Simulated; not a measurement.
GeSe2O6: O-17 NMR of the central transition

Cell: a Materials Project structure (computed, not necessarily an observed phase), atoms as given.

Space group Pa-3 (No. 205); a = 7.7981 Å.

```csv
site,Wyckoff,site symmetry,x,y,z
Ge,4b,.-3.,0.5000,0.5000,0.5000
Se,8c,.3.,0.8301,0.6699,0.3301
O,24d,1,0.7389,0.5285,0.4725
```

One atom of each set is listed.

Computed with an electronic-structure code: DFT, PBE, plane waves and PAW, scalar-relativistic, 420 eV cutoff, Γ-centred 3×3×3 k-points, Fermi–Dirac smearing 0.02 eV.

O-17 has I = 5/2 and Q = -25.58 mb (Pyykkö 2018); at 23.5 T its Larmor frequency is ν₀ = 135.7 MHz. Only the quadrupole interaction is simulated: positions count from each site's isotropic chemical shift, and J coupling is left out, as are shift anisotropy and dipolar coupling, which fast spinning averages.

Simulated pattern of one O site (fast magic-angle spinning, Gaussian broadening 0.2 kHz):

```json
{"offset (kHz)": "-9.488", "height": "0"}
{"offset (kHz)": "-9.175", "height": "1"}
{"offset (kHz)": "-8.862", "height": "8"}
{"offset (kHz)": "-8.549", "height": "8"}
{"offset (kHz)": "-8.236", "height": "9"}
{"offset (kHz)": "-7.923", "height": "9"}
{"offset (kHz)": "-7.610", "height": "9"}
{"offset (kHz)": "-7.297", "height": "11"}
{"offset (kHz)": "-6.984", "height": "25"}
{"offset (kHz)": "-6.671", "height": "30"}
{"offset (kHz)": "-6.358", "height": "32"}
{"offset (kHz)": "-6.045", "height": "35"}
{"offset (kHz)": "-5.732", "height": "39"}
{"offset (kHz)": "-5.419", "height": "46"}
{"offset (kHz)": "-5.106", "height": "76"}
{"offset (kHz)": "-4.793", "height": "100"}
{"offset (kHz)": "-4.480", "height": "74"}
{"offset (kHz)": "-4.167", "height": "68"}
{"offset (kHz)": "-3.854", "height": "66"}
{"offset (kHz)": "-3.541", "height": "68"}
{"offset (kHz)": "-3.228", "height": "73"}
{"offset (kHz)": "-2.915", "height": "91"}
{"offset (kHz)": "-2.602", "height": "88"}
{"offset (kHz)": "-2.289", "height": "67"}
{"offset (kHz)": "-1.976", "height": "58"}
{"offset (kHz)": "-1.663", "height": "53"}
{"offset (kHz)": "-1.350", "height": "48"}
{"offset (kHz)": "-1.038", "height": "45"}
{"offset (kHz)": "-0.725", "height": "42"}
{"offset (kHz)": "-0.412", "height": "30"}
{"offset (kHz)": "-0.099", "height": "1"}
{"offset (kHz)": "0.214", "height": "0"}
```

Problem. Which |C_Q| and η does the pattern imply?

Solution. The pattern spans 8.72 kHz before broadening and its centre of gravity is at -3.76 kHz, which fixes P_Q; the places of the horns and steps fix η. That gives P_Q = 9.22 MHz, |C_Q| = 8.86 MHz and η = 0.49. The sign of C_Q can't be read from the pattern.

At this cell the PBE pressure is 6 GPa, so with PBE the cell would grow if it were relaxed. The entry's cell may itself be off. The largest force is 0.6 eV/Å, so the atoms aren't at the calculated equilibrium and relaxing them would move these values.

The run behind this (36 atoms in its input) needed 52 s (wall time) on one thread of Arm Neoverse V1. Launch command: `dft run input.yaml --threads 1 --pin off --max-ram 2560MiB --backend cpu --events-out ev --progress --plain --runs-dir out`. The host was shared with other jobs. The program was a development build.
